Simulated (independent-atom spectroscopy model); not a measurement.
# X-ray reflectivity of GaAs / C / Nb / V / InP

Calculated: specular X-ray reflectivity by Parratt recursion with Névot-Croce roughness and Henke factors; no beam divergence or background; θ is the grazing angle of incidence, not 2θ. Photon energy 8047.8 eV; layers from the top.

```csv
layer,density (g/cm³),thickness (nm),roughness of its top (nm)
GaAs,4.81,14.3,0.65
C,2.14,29.5,0.83
Nb,8.24,13.4,0.91
V,5.37,38.9,0.1
InP,4.81,substrate,0.96
```

| θ (°) | log₁₀ R |
| --- | --- |
| 0.06 | -0.01 |
| 0.07 | -0.01 |
| 0.08 | -0.01 |
| 0.09 | -0.01 |
| 0.1 | -0.01 |
| 0.11 | -0.01 |
| 0.12 | -0.01 |
| 0.13 | -0.01 |
| 0.14 | -0.01 |
| 0.15 | -0.02 |
| 0.16 | -0.02 |
| 0.17 | -0.02 |
| 0.18 | -0.02 |
| 0.19 | -0.02 |
| 0.2 | -0.03 |
| 0.21 | -0.03 |
| 0.22 | -0.03 |
| 0.23 | -0.05 |
| 0.24 | -0.14 |
| 0.25 | -0.04 |
| 0.26 | -0.04 |
| 0.27 | -0.06 |
| 0.28 | -0.08 |
| 0.29 | -0.19 |
| 0.3 | -0.79 |
| 0.31 | -0.09 |
| 0.32 | -0.08 |
| 0.33 | -0.10 |
| 0.34 | -0.14 |
| 0.35 | -0.25 |
| 0.36 | -0.50 |
| 0.37 | -0.61 |
| 0.38 | -0.40 |
| 0.39 | -0.33 |
| 0.4 | -0.36 |
| 0.41 | -0.50 |
| 0.42 | -0.74 |
| 0.43 | -0.95 |
| 0.44 | -0.96 |
| 0.45 | -0.91 |
| 0.46 | -0.96 |
| 0.47 | -1.14 |
| 0.48 | -1.48 |
| 0.49 | -1.89 |
| 0.5 | -2.31 |
| 0.51 | -2.71 |
| 0.52 | -2.54 |
| 0.53 | -2.15 |
| 0.54 | -1.83 |
| 0.55 | -1.56 |

The reflectivity stays below one half from 0.36° on. Away from its ends the grid shows 5 minima deeper than 0.02 in log₁₀ R, and log₁₀ R is -1.6 at 0.55°.
